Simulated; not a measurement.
The relaxed structure here is a generated cell of CoAs: the first start was made by placing the elements on the sites of a structure type, and the end was not matched to a known phase here, so it may be hypothetical.

The end point of a relaxation of CoAs. Space group Pm-3m (No. 221), CsCl type. Level of theory: PBEsol (plane waves to 420 eV, PAW, scalar-relativistic).

```cif
data_AsCo
_chemical_formula_sum 'As1 Co1'
_space_group_name_H-M_alt 'P 1'
_space_group_IT_number 1
_cell_length_a 2.94239
_cell_length_b 2.94239
_cell_length_c 2.94239
_cell_angle_alpha 90.000
_cell_angle_beta 90.000
_cell_angle_gamma 90.000
loop_
_space_group_symop_operation_xyz
  'x, y, z'
loop_
_atom_site_label
_atom_site_type_symbol
_atom_site_fract_x
_atom_site_fract_y
_atom_site_fract_z
_atom_site_occupancy
As1 As 0.00000 0.00000 0.00000 1
Co1 Co 0.50000 0.50000 0.50000 1
```

### Question
Estimate the magnetic moment that PBEsol returns for this input.

### Answer
Net 0.46 μB/atom, ferromagnetic.

Spin state reached: ferromagnetic (net 0.46 μB/atom), from parallel starting moments; other spin orders were not run from this start.

The run could not lose the symmetry of its start: the end is stationary, and may be a saddle point rather than a minimum.

All atoms sit on sites fixed by symmetry, so only the cell could relax.
